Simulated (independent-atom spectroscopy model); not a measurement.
Simulated characterisation of Tb₃InN

Density 9.022 g/cm³ (from a cell in the Crystallography Open Database); formula mass 606 g/mol; mass fractions Tb 78.7 %, In 19.0 %, N 2.3 %.

**X-ray optical constants.** Computed refractive index n = 1 − δ + iβ (Henke tables, independent atoms, no near-edge structure). The attenuation length counts photoabsorption alone, and no critical angle is given where β exceeds 0.3 δ.

```
hν (eV)          δ          β  attenuation length (μm)  critical angle (°)
   76.3  5.466e-02  5.163e-02                   0.0250                   –
    272  8.319e-03  4.364e-03                   0.0831                   –
  676.8  1.800e-03  9.202e-04                    0.158                   –
    753  1.555e-03  7.049e-04                    0.186                   –
  929.7  1.053e-03  3.941e-04                    0.269                   –
 1486.7  4.921e-04  2.937e-04                    0.226                   –
 2984.3  1.603e-04  3.490e-05                    0.947                1.03
 6403.8  3.490e-05  3.277e-06                     4.70               0.479
   6590  3.279e-05  2.958e-06                     5.06               0.464
 6930.3  2.928e-05  2.469e-06                     5.77               0.438
```

The total electron density is 2.25 per Å³.

**Electron mean free paths.** Computed with TPP-2M (inelastic) and free-atom Dirac partial waves (elastic, transport); the effective attenuation length for overlayers is L = λ(1 − 0.738 ω) with albedo ω = λ/(λ + λ_tr). The TPP-2M gap parameter is set to 0, which shortens the paths if the solid is an insulator. Both formulas are extrapolated above 2 keV.

TPP-2M valence count per formula unit: 35; free-electron plasmon energy 20.8 eV.

```tsv
energy (eV)	inelastic λ (nm)	elastic (nm)	transport (nm)	albedo	attenuation length (nm)
100	0.489	0.268	1.38	0.261	0.395
253	0.714	0.442	1.85	0.279	0.567
500	1.09	0.622	2.38	0.315	0.839
700	1.38	0.735	3.05	0.312	1.06
1000	1.80	0.881	4.26	0.297	1.40
1620	2.59	1.14	7.25	0.264	2.09
3000	4.22	1.59	15.6	0.213	3.56
8000	9.47	2.82	61.6	0.133	8.54
```

**Photon attenuation.** Computed as the mass-weighted sum of elemental attenuation coefficients from the Elam tables.

| hν (keV) | μ/ρ (cm²/g) | half-value layer (mm) | photo (%) | coherent (%) | incoherent (%) |
| --- | --- | --- | --- | --- | --- |
| 7.59 | 333.1 | 0.00231 | 98.7 | 1.3 | 0.0 |
| 15 | 85.61 | 0.00897 | 97.4 | 2.6 | 0.1 |
| 30 | 19.80 | 0.0388 | 94.9 | 4.6 | 0.5 |
| 40 | 9.293 | 0.0827 | 92.5 | 6.4 | 1.1 |
| 122.1 | 1.712 | 0.449 | 88.3 | 5.5 | 6.2 |
| 140.5 | 1.200 | 0.640 | 85.3 | 6.1 | 8.6 |
| 197 | 0.5354 | 1.44 | 74.6 | 7.5 | 18.0 |
| 281 | 0.2582 | 2.98 | 58.3 | 8.0 | 33.7 |
| 300 | 0.2297 | 3.34 | 54.9 | 8.0 | 37.1 |
| 511 | 0.1090 | 7.05 | 29.4 | 6.1 | 64.6 |
